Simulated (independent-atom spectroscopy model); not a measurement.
X-ray reflectivity of ZnSe / MgO

Simulated: specular X-ray reflectivity by Parratt recursion with Névot-Croce roughness and Henke factors; no beam divergence or background; θ is the grazing angle of incidence, not 2θ. Photon energy 6930.3 eV; layers from the top.

```
layer  density (g/cm³)  thickness (nm)  roughness of its top (nm)
 ZnSe             4.62            41.3                       0.74
  MgO             3.58       substrate                       0.23
```

```
θ (°)  log₁₀ R
 0.08    -0.01
 0.11    -0.01
 0.14    -0.02
 0.17    -0.02
  0.2    -0.03
 0.23    -0.03
 0.26    -0.04
 0.29    -0.06
 0.32    -0.11
 0.35    -0.51
 0.38    -0.83
 0.41    -1.21
 0.44    -1.37
 0.47    -1.48
  0.5    -1.80
 0.53    -1.85
 0.56    -1.91
 0.59    -2.18
 0.62    -2.28
 0.65    -2.26
 0.68    -2.43
 0.71    -2.65
 0.74    -2.63
 0.77    -2.65
  0.8    -2.87
 0.83    -3.02
 0.86    -2.95
 0.89    -3.00
 0.92    -3.24
 0.95    -3.33
 0.98    -3.24
 1.01    -3.33
 1.04    -3.58
 1.07    -3.63
  1.1    -3.53
 1.13    -3.63
 1.16    -3.89
 1.19    -3.91
 1.22    -3.80
 1.25    -3.91
```

The reflectivity stays below one half from 0.35° on. Away from its ends the grid shows 6 minima deeper than 0.02 in log₁₀ R, and log₁₀ R is -3.9 at 1.25°.
